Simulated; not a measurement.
## Is this Ge3Sb4 stable against decomposition?

All numbers below come from an electronic-structure code, DFT PBE, scalar-relativistic, plane waves, PAW. All cells share a 420 eV cutoff and Γ-centred k meshes spaced at most about 0.3 Å⁻¹ (about 0.25 or finer for metals, 2π included). No spin polarisation.

The zero of energy is the elements' standard structures at the same level; no fitted shifts are applied.

Temperature and zero-point effects are left out. These runs have no spin–orbit coupling, which can matter for Sb.

The competitors are the elements and 1 reference phase of this chemical system (from databases or known types: GeSb), relaxed at the same level; other known phases may be missing.

The candidate was reached from: ordered vacancies on the cation sites of rock salt.

```
CELL_PARAMETERS angstrom
-2.88475 2.88475 5.64947
2.88475 -2.88475 5.64947
2.88475 2.88475 -5.64947
ATOMIC_POSITIONS crystal
Ge 0.75000 0.25000 0.50000
Ge 0.00000 0.00000 0.00000
Ge 0.25000 0.75000 0.50000
Sb 0.50000 0.00000 0.50000
Sb 0.74577 0.74577 0.00000
Sb 0.00000 0.50000 0.50000
Sb 0.25423 0.25423 0.00000
```

**Question.** Is it stable, and against what?

**Answer.** Not stable. Its formation energy is 0.277 eV/atom. The lowest competing mixture at this composition is this:

| phase | space group | source | share of atoms | ΔE_f (eV/atom) |
| --- | --- | --- | --- | --- |
| Ge | - | element | 0.4286 | -0.0032 |
| Sb | - | element | 0.5714 | -0.0015 |

The lowest database cells of Ge (-0.0032) and Sb (-0.0015) lie slightly below the reference, hence the non-zero entries.

The mixture lies at -0.002 eV/atom, and the candidate lies 0.28 eV/atom above it. The candidate matches no cell in the subsets of the Crystallography Open Database and the Materials Project at hand. The margin is far too high for a likely synthesis.
